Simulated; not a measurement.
## Will it converge? Co$_{3}$O$_{4}$

System: Co$_{3}$O$_{4}$, a measured crystal structure (space group Fd-3m); the cell holds 14 atoms. The computed pressure is over 10 GPa in size, so the cell is far from the computed equilibrium volume. Source: COD entry 9005892; it may be a high-temperature, high-pressure or metastable form.

```yaml
crystal:
  lattice:
    - [0.00000, 4.08185, 4.08185]
    - [4.08185, 0.00000, 4.08185]
    - [4.08185, 4.08185, 0.00000]
  atoms:
    - { symbol: Co, position: [0.75000, 0.75000, 0.75000] }
    - { symbol: Co, position: [0.50000, 0.50000, 0.50000] }
    - { symbol: Co, position: [0.12500, 0.12500, 0.12500] }
    - { symbol: Co, position: [0.62500, 0.12500, 0.12500] }
    - { symbol: Co, position: [0.12500, 0.12500, 0.62500] }
    - { symbol: Co, position: [0.12500, 0.62500, 0.12500] }
    - { symbol: O, position: [0.88780, 0.88780, 0.88780] }
    - { symbol: O, position: [0.91340, 0.36220, 0.36220] }
    - { symbol: O, position: [0.88780, 0.88780, 0.33660] }
    - { symbol: O, position: [0.36220, 0.91340, 0.36220] }
    - { symbol: O, position: [0.33660, 0.88780, 0.88780] }
    - { symbol: O, position: [0.36220, 0.36220, 0.36220] }
    - { symbol: O, position: [0.88780, 0.33660, 0.88780] }
    - { symbol: O, position: [0.36220, 0.36220, 0.91340] }
```

Atoms are numbered from 1 in the order listed.

Level of theory: DFT, r2SCAN, PAW, plane waves, scalar-relativistic in a development build ahead of 0.2.0.

```json
{
  "Plane-wave cutoff": "500 eV",
  "k-point mesh": "3×3×3 (Γ-centred)",
  "Occupations": "Fermi–Dirac smearing, 0.1 eV",
  "Spin": "off"
}
```

The starting density is a sum of atomic densities corrected by a trained network, so it is already close to self-consistency.

A semilocal functional without U tends to delocalise d and f electrons, and can give a metal where the real compound is an insulator. Spin is off, though the compound may be magnetic.

The search for lower states is off, and runs that name a mixer don't switch to direct minimisation.

(1) Change to Fermi–Dirac width 0.0005 eV, no switch to direct minimisation (limit 50 iterations). Does it converge, and to what?

(2) Change to density-residual threshold 1e-3 eV. Does it converge, and to what?

(3) Outcome with cutoff 520 eV?

(4) Outcome with linear mixing, β 0.9, no preconditioner (limit 50 iterations)?

(5) Change to cold smearing, width 2.0 eV (limit 50 iterations). Does it converge, and to what?

Results:

(1) Converged in 12 iterations: free energy shifted by +22.6 meV/atom, zero-width estimate shifted by +4.5 meV/atom, forces change by up to 0.100 eV/Å, pressure -15.2 GPa against -14.7.

(2) Converged in 7 iterations: the same free energy, forces change by up to 0.006 eV/Å.

(3) Converged in 10 iterations: free energy shifted by -0.6 meV/atom.

(4) Not converged after 50 iterations. The run falls into a cycle of 2 steps and the residual stays around 9e+04 eV: the energy estimate swings by 19000 eV, as each step overshoots and the next one undoes it.

(5) Converged in 9 iterations: free energy shifted by +102 meV/atom, zero-width estimate shifted by +125 meV/atom, so these numbers say nothing of the material, forces change by up to 0.373 eV/Å, pressure -11.6 GPa against -14.7.

Cost: 6 timed runs behind this (inputs of 14 atoms; 1 unconverged or failed) lasted 4.5 s to 2.4 min of wall time each (median 5.7 s), on 2 threads of AMD EPYC 7B13 (Zen 3). Launch command: `dft run input.yaml --threads 2 --pin off --max-ram 5120MiB --backend cpu --events-out ev --progress --plain --runs-dir out`. The hosts were shared with other jobs, which can slow a run.
